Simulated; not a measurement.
A starting guess for W:

```xyz
13
Lattice="2.5689 1.4832 9.2122 -2.5689 1.4832 9.2122 0.0000 -2.9663 9.2122" Properties=species:S:1:pos:R:3 pbc="T T T"
W      0.0000    -1.4835     7.0805
W      1.2847     0.7417     7.0805
W     -1.2847     0.7417     7.0805
W     -1.2847    -0.7417    20.5562
W      0.0000     1.4835    20.5562
W      1.2847    -0.7417    20.5562
W      0.0000     0.0000     4.5739
W      0.0000     0.0000    23.0628
W      0.0000     0.0000     0.0000
W      0.0000     0.0000    12.4863
W      0.0000     0.0000    15.1504
W      0.0000     0.0000     9.6259
W      0.0000     0.0000    18.0109
```

What pressure and largest force component does DFT-r²SCAN with PAW potentials find here?

5.8 GPa and 1.26 eV/Å.

Cell and atoms are relaxed under the start's symmetry. What changes?

The volume grows by 1.7 % and the energy changes by -23 meV/atom; space group R-3m. Structure at the end of this first relaxation, on a coarse k-mesh:
```xyz
13
Lattice="2.5760 1.4873 9.3202 -2.5760 1.4873 9.3202 0.0000 -2.9746 9.3202" Properties=species:S:1:pos:R:3 pbc="T T T"
W      0.0000    -1.4771     7.1296
W      1.2792     0.7386     7.1296
W     -1.2792     0.7386     7.1296
W     -1.2792    -0.7386    20.8311
W      0.0000     1.4771    20.8311
W      1.2792    -0.7386    20.8311
W      0.0000     0.0000     4.6762
W      0.0000     0.0000    23.2845
W      0.0000     0.0000     0.0000
W      0.0000     0.0000    12.7178
W      0.0000     0.0000    15.2429
W      0.0000     0.0000     9.6956
W      0.0000     0.0000    18.2651
```

The start of the workflow was typed in or built on a structure type; neither database checked (COD, Materials Project) lists it. It is not the phase usual at ambient conditions (space group No. 229). Symmetry was held in the r²SCAN relaxation; its stability against distortions is not shown here. The run is not spin-polarised. Scalar-relativistic: spin–orbit coupling is off unless named, which matters more the heavier the elements.

Potentials: the earlier of the program's two PAW sets. The files were generated under PBE; for other functionals the program regenerates the frozen cores, and for LDA and PBEsol the local potential too.
